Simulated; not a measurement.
**Computed properties of GaCo**

GaCo:
```cif
data_CoGa
_chemical_formula_sum 'Co1 Ga1'
_space_group_name_H-M_alt 'P 1'
_space_group_IT_number 1
_cell_length_a 2.83996
_cell_length_b 2.83996
_cell_length_c 2.83996
_cell_angle_alpha 90.000
_cell_angle_beta 90.000
_cell_angle_gamma 90.000
loop_
_space_group_symop_operation_xyz
  'x, y, z'
loop_
_atom_site_label
_atom_site_type_symbol
_atom_site_fract_x
_atom_site_fract_y
_atom_site_fract_z
_atom_site_occupancy
Co1 Co 0.00000 0.00000 0.00000 1
Ga1 Ga 0.50000 0.50000 0.50000 1
```

Space group Pm-3m (No. 221), CsCl type; conventional cell a = b = c = 2.8400 Å, α = β = γ = 90.00°.

Method: PBEsol in a plane-wave PAW code. Geometry: relaxed at this level of theory. Other levels are named where they apply.

**Cell and energy**

```
Item                                                          Result
-----------------------------------------------------  -------------
Volume per atom                                             11.45 Å³
Density                                                   9.33 g/cm³
Formation energy from the elements (no fitted shifts)  -0.33 eV/atom
```

**Electronic structure**

```
Item                                                                        Result
------------------------------------  --------------------------------------------
Electronic character                                             metallic (no gap)
Density of states at the Fermi level  0.47 states/eV per atom (mean over ±0.08 eV)
Gap with spin–orbit coupling                                       none (metallic)
```

**Magnetism**

```
Item                                              Result
--------------  ----------------------------------------
Magnetic order  non-magnetic (starting moments vanished)
```

**Mechanics**

```
Property                                                                      Result
--------------------------------------------  --------------------------------------
Bulk modulus (Birch–Murnaghan fit)                                           200 GPa
Pressure derivative B′                                                           4.7
Elastic constants (relaxed ions, GPa)                C11 = 248, C12 = 177, C44 = 123
Mechanical stability                          stable (all eigenvalues of C positive)
Hill bulk and shear moduli                                          201 and 74.7 GPa
Young's modulus                                                              199 GPa
Poisson's ratio                                                                 0.33
Debye temperature from the elastic constants                                   419 K
```

**Phonons**

```
Quantity                                       Result
-----------------------------  ----------------------
Highest zone-centre frequency                244 cm⁻¹
Zone-centre stability          no imaginary mode at Γ
```

Symmetry was held in the PBEsol relaxation. The workflow began spin-polarised and lost its moments. As this level gives no gap, shear constants depend on the k-mesh and smearing (Fermi–Dirac, 0.1 eV here). As this level gives no gap, phonon frequencies hold no LO–TO term and depend on the k-mesh and smearing (Fermi–Dirac, 0.1 eV here). The references are the lowest solids computed at this level, not always the standard phases. Scalar-relativistic: spin–orbit coupling is off unless named, which matters more the heavier the elements.

Potentials: the later of the program's two PAW sets.
